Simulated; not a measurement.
# How far is this Ta2Al3Sn from the hull?

Theory: DFT PBE, scalar-relativistic, plane waves, PAW. All cells share a 420 eV cutoff and Γ-centred k meshes spaced at most about 0.3 Å⁻¹ (about 0.25 or finer for metals, 2π included). No spin polarisation.

The zero of energy is the elements' standard structures at the same level; no fitted shifts are applied. The references include grey tin.

Temperature and zero-point effects are left out. These runs have no spin–orbit coupling, which can matter for Ta.

The competitors are the elements and 4 reference phases of this chemical system (from databases or known types: Ta2Al, Ta3Sn, TaAl3, TaSn2), relaxed at the same level; other known phases may be missing.

The candidate was reached from: random cell.

```
Ta Al Sn
1.0
     5.00327    0.00000    0.00000
    -2.50163    4.33296    0.00000
     0.00000    0.00000    5.58998
Ta Al Sn
2 3 1
Direct
  0.33333 0.66667 0.50000
  0.66667 0.33333 0.50000
  0.33333 0.66667 0.00000
  0.66667 0.33333 0.00000
  0.00000 0.00000 0.00000
  0.00000 0.00000 0.50000
```

Q: Into what would it decompose?

A: Its formation energy is 0.506 eV/atom. The lowest competing mixture at this composition is this:

| phase | space group | source | share of atoms | ΔE_f (eV/atom) |
| --- | --- | --- | --- | --- |
| Sn | - | element | 0.1667 | 0.000 |
| TaAl3 | I4/mmm (No. 139) | COD | 0.5333 | -0.314 |
| Ta2Al | P4_2/mnm (No. 136) | Materials Project | 0.3000 | -0.249 |

The mixture lies at -0.242 eV/atom, and the candidate lies 0.75 eV/atom above it. The candidate matches no cell in the subsets of the Crystallography Open Database and the Materials Project at hand. A phase this far over the hull is unlikely to be made.
